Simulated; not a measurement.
Problem. SiO₂ in space group P4_32_12 (No. 96; Pearson symbol tP36) is relaxed with DFT-r²SCAN with PAW potentials. What lattice parameters of the conventional cell result?

Solution. a = 7.529 Å, c = 8.638 Å.

Problem. Give the free coordinates with the occupied sites.

Solution. In one choice of origin and axes:

```json
[
 {"atom": "Si", "site": "4a", "symmetry": "..2", "x": "0.4149", "y": "0.4149", "z": "0.0000"},
 {"atom": "Si", "site": "8b", "symmetry": "1", "x": "0.3250", "y": "0.1193", "z": "0.2493"},
 {"atom": "O", "site": "8b", "symmetry": "1", "x": "0.4421", "y": "0.1249", "z": "0.4045"},
 {"atom": "O", "site": "8b", "symmetry": "1", "x": "0.1189", "y": "0.1165", "z": "0.2980"},
 {"atom": "O", "site": "8b", "symmetry": "1", "x": "0.3641", "y": "0.2940", "z": "0.1470"}
]
```

Problem. Is it a metal or does it have a gap at this level?

Solution. A gap of 6.36 eV, indirect.

The workflow started from a Materials Project entry (that database holds measured and hypothetical structures alike); the Crystallography Open Database files this formula in space group No. 96, but the cells were not matched. It is not the phase usual at ambient conditions (space group No. 92, 152, 154). The cell was relaxed with r²SCAN under the symmetry of its start; whether a distortion lowers the energy is not shown.

Potentials: the earlier of the program's two PAW sets.
